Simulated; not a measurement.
CoPtO2 (R-3m), relaxed with PBE (plane waves, PAW): a = b = 2.8536 Å, c = 17.9005 Å, α = β = 90.00°, γ = 120.00°.

```
Quantity        Result
--------------  ------
ΔH_f (eV/atom)   -0.82
```

### Question
The same phase is relaxed and computed with r²SCAN in the same code. What are the cell and these values now?

### Answer
a = 2.821 Å, b = 2.821 Å, c = 17.803 Å, α = 90.00°, β = 90.00°, γ = 120.00°.

ΔH_f (eV/atom): -1.06

All cells were relaxed under the symmetry of their starts (and spin orders); stability against distortions was not tested throughout. Rows with no word on spin ran without spin polarisation. No Hubbard U is applied. Spin–orbit coupling is left out wherever it is not named.

Potentials: the later of the program's two PAW sets.

The program is a plane-wave DFT code.

Formation energies count from the lowest solids of the elements computed at the same level, not from gases.
